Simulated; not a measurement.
GaNi3C: computed property card

GaNi3C:
```
CELL_PARAMETERS angstrom
      3.78349     0.00000     0.00000
      0.00000     3.78349     0.00000
      0.00000     0.00000     3.78349
ATOMIC_POSITIONS crystal
  Ga 0.00000 0.00000 0.00000
  C  0.50000 0.50000 0.50000
  Ni 0.00000 0.50000 0.50000
  Ni 0.50000 0.50000 0.00000
  Ni 0.50000 0.00000 0.50000
```

Space group Pm-3m (No. 221), anti-perovskite; conventional cell a = 3.783 Å, b = 3.783 Å, c = 3.783 Å, α = 90.00°, β = 90.00°, γ = 90.00°.

Method: plane-wave PAW PBE. Structure relaxed to zero pressure with the same functional. Other levels are named where they apply.

### Cell and energy

```
Item                                                            Value
-----------------------------------------------------  --------------
Volume per atom                                              10.83 Å³
Density                                                    7.90 g/cm³
Formation energy from the elements (no fitted shifts)  -0.072 eV/atom
```

### Electronic structure

```
Quantity                                                                    Result
------------------------------------  --------------------------------------------
Electronic character                                             metallic (no gap)
Density of states at the Fermi level  0.49 states/eV per atom (mean over ±0.08 eV)
Gap with spin–orbit coupling                                       none (metallic)
```

### Magnetism

```
Item                                               Value
--------------  ----------------------------------------
Magnetic order  non-magnetic (starting moments vanished)
```

### Mechanics

```
Quantity                             Result
----------------------------------  -------
Bulk modulus (Birch–Murnaghan fit)  197 GPa
Pressure derivative B′                  4.6
```

The cell is a constructed one: a structure type filled with these elements; the Crystallography Open Database copy checked does not list it. Whether it is the stable phase at ambient conditions was not checked. Symmetry was held in the PBE relaxation; whether a distortion lowers the energy is not shown. The workflow began spin-polarised and lost its moments. The references are the lowest solids computed at this level, not always the standard phases. Spin–orbit coupling is left out wherever it is not named.

Potentials: the earlier of the program's two PAW sets.
